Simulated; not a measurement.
Se (trigonal Se type), relaxed with PBE (plane waves, PAW): a = b = 4.5240 Å, c = 5.0443 Å, α = β = 90.00°, γ = 120.00°.

```
Item      Value
--------  -----
gap (eV)   1.03
```

Question: The same phase is relaxed and computed with PBEsol in the same code. What are the cell and these values now?

Answer: a = 4.0369 Å, b = 4.0369 Å, c = 5.1229 Å, α = 90.00°, β = 90.00°, γ = 120.00°.

- gap (eV) = 0.39

Weakly bound layers, chains or molecules computed without a dispersion correction, so cells and soft constants are ill determined: Se, trigonal Se type with PBE; Se, trigonal Se type with PBEsol. All cells were relaxed under the symmetry of their starts (and spin orders); stability against distortions was not tested throughout. Spin–orbit coupling is left out wherever it is not named.

Potentials: the earlier of the program's two PAW sets. The files were generated under PBE; for other functionals the program regenerates the frozen cores, and for LDA and PBEsol the local potential too.

The program is a plane-wave DFT code.
